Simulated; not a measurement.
# Thermal barriers: the amorphous limit

A short materials screen. When phonons scatter at every half wavelength, the thermal conductivity falls to a floor that sound speeds and atom density alone fix.

The reference row is α-quartz SiO2. High-temperature limit of the Cahill–Pohl model. A layer 5 nm thick carries 2 GW/m².

### Data

Computed with a plane-wave PAW program. v_l, v_t, Young's modulus: r²SCAN, elastic tensor, Hill average; volume per atom: r²SCAN, relaxed cell; gap: r²SCAN.

Definitions used: κ_min = k_B n^(2/3)(v_l + 2v_t)/2.48 = 0.5567 (v_l + 2v_t)/V^(2/3); drop = flux × thickness/κ_min; relative value = κ_min/κ_min,ref.

| crystal | v_l (km/s) | v_t (km/s) | V (Å³/atom) | Young's modulus (GPa) | E_g (eV) | κ_min (W/(m·K)) | temperature drop (K) | κ_min (relative) |
|---|---|---|---|---|---|---|---|---|
| ZrO2 (Pca2₁) | 7.63 | 4.23 | 11.39 | 273 | 4.40 | 1.769 | 5.7 | 1.21 |
| CsI (CsCl type) | 2.24 | 1.30 | 49.01 | 18.5 | 4.51 | 0.201 | 50 | 0.14 |
| KCl (rock salt) | 4.08 | 2.29 | 31.15 | 26.5 | 5.83 | 0.487 | 21 | 0.33 |
| MgSe (rock salt) | 5.54 | 3.33 | 20.48 | 113 | 2.48 | 0.907 | 11 | 0.62 |
| α-quartz SiO2, reference | 6.07 | 4.09 | 12.62 | 95.7 | 6.60 | 1.464 | 6.8 | 1.00 |
| α-cristobalite SiO2 | 5.55 | 4.28 | 14.33 | 65.1 | 6.34 | 1.331 | 7.5 | 0.91 |
| ZnS (wurtzite) | 5.51 | 2.92 | 19.59 | 91.9 | 2.78 | 0.869 | 12 | 0.59 |
| 2H-SiC | 12.41 | 7.90 | 10.34 | 466 | 2.65 | 3.309 | 3.0 | 2.26 |
| Al2O3 (bixbyite) | 10.48 | 6.07 | 8.77 | 355 | 6.31 | 2.961 | 3.4 | 2.02 |
| MgS (rock salt) | 7.67 | 4.65 | 17.61 | 139 | 3.46 | 1.396 | 7.2 | 0.95 |
| MgO (rock salt) | 9.82 | 6.12 | 9.29 | 319 | 5.69 | 2.779 | 3.6 | 1.90 |
| KF (rock salt) | 4.82 | 2.66 | 18.80 | 46.4 | 6.91 | 0.798 | 13 | 0.55 |

Started from generated or typed cells, with no claim that the phase is known: Al2O3 (bixbyite). Runs started from generated or typed cells of the structure named: MgSe; ZnS; 2H-SiC; MgS; MgO. Over 15 meV/atom above the lowest phase of their formula at hand: ZrO2 (17 meV/atom, r²SCAN), Al2O3 (bixbyite) (40 meV/atom, r²SCAN). Spin–orbit coupling is left out unless named; in separate runs it moves the gap by CsI −0.23 eV (r²SCAN), MgSe −0.14 eV (r²SCAN); it moves the gap of ZrO2 by under 0.05 eV.

### Worked example

Arithmetic for ZrO2:

κ_min = 0.5567 × (7.63 + 2 × 4.23)/11.39^(2/3) = 1.769 W/(m·K); temperature drop: 2 GW/m² × 5 nm/1.769 = 5.7 K; relative κ_min: 1.769/1.464 = 1.21.

### Result

Ranking by relative κ_min, lowest first: CsI (0.14 ± 0.0031), KCl (0.33 ± 0.0074), KF (0.55 ± 0.012), ZnS (0.59 ± 0.013), MgSe (0.62 ± 0.014), α-cristobalite SiO2 (0.91 ± 0.021), MgS (0.95 ± 0.021), α-quartz SiO2 (1.00 ± 0.022), ZrO2 (1.21 ± 0.027), MgO (1.90 ± 0.042), Al2O3 (bixbyite) (2.02 ± 0.045), 2H-SiC (2.26 ± 0.051). The ± follows from allowances picked for this note (v_l 3 %, v_t 3 %, volume per atom 1 %), carried to first order and added in quadrature, each row's own inputs moving alone; ≈ joins neighbours closer than their two ± added in quadrature. 7 of the 11 others clearly beat the reference on this figure.

κ_min rises with Young's modulus in these rows (rank correlation 0.95 over 12 rows). The usual reason: stiff bonds mean fast sound. κ_min falls with volume per atom in these rows (rank correlation −0.94 over 12 rows). The usual reason: large atoms bring long, soft bonds and fewer oscillators per volume.

### Caveats

κ_min estimates the floor for disordered forms near or above the Debye temperature; it is no prediction for the crystal, which as a rule conducts more, and far more where bonds are stiff. Only crystals with gaps over 1.2 eV at this level were drawn, so that electrons carry little heat when undoped. Where several phases of a formula are at hand, those over 0.1 eV/atom above the lowest were not drawn (by r²SCAN where it compared them, else by the largest value; a layered or molecular lowest phase counts only with a dispersion term); other phases could lie lower still. Crystals of Pb, Bi, Tl or Hg, those whose gap spin–orbit coupling moves by over 0.3 eV, and those of Te, I or Sb with no such test at hand were not drawn. The rows are a sample and no shortlist: familiar crystals first, some related and some not, whatever their agreement with measurement; tables with many equal figures were not kept. Limits of the draw: no hydrogen; for moduli and speeds, an anisotropy index under 2.5, no layered crystals; no unfamiliar magnets, and cubic perovskites only if shown or known to be stable. As a rule kept out of such tables: 4f compounds, open-shell compounds run without a Hubbard term, cells found unstable in the tests at hand, cells close to a higher symmetry, and runs set to a pressure or over 12 % in volume from the crystal's fullest run.
